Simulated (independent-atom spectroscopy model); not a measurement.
Simulated ion backscattering from a thin film (Rutherford cross sections with L'Ecuyer screening, mean atomic weights, no energy loss or resonances); ideal resolution, and atoms about as light as the ion give no peak. Conditions: 2 MeV ⁴He ions, scattering angle 170°.

Question: Which composition gives this spectrum?

| energy (keV) | relative intensity |
| --- | --- |
| 725 | 0.71 |
| 1635 | 14.4 |
| 1868 | 100.0 |

In this model the signal per atom, relative to the largest, is 0.00710 for the peak at 725, 0.144 for the peak at 1635, 1.00 for the peak at 1868.

A. Th₃Se₃O₁₆
B. ThSeO
C. ThSe₂O₆
D. ThSe₂O₇

Answer: B. Assignments: 725 O, 1635 Se, 1868 Th. Intensity over signal per atom gives O 0.71/0.00710 ≈ 100, Se 14.4/0.144 ≈ 100, Th 100.0/1.00 ≈ 100, in the ratio 1 : 1 : 1.
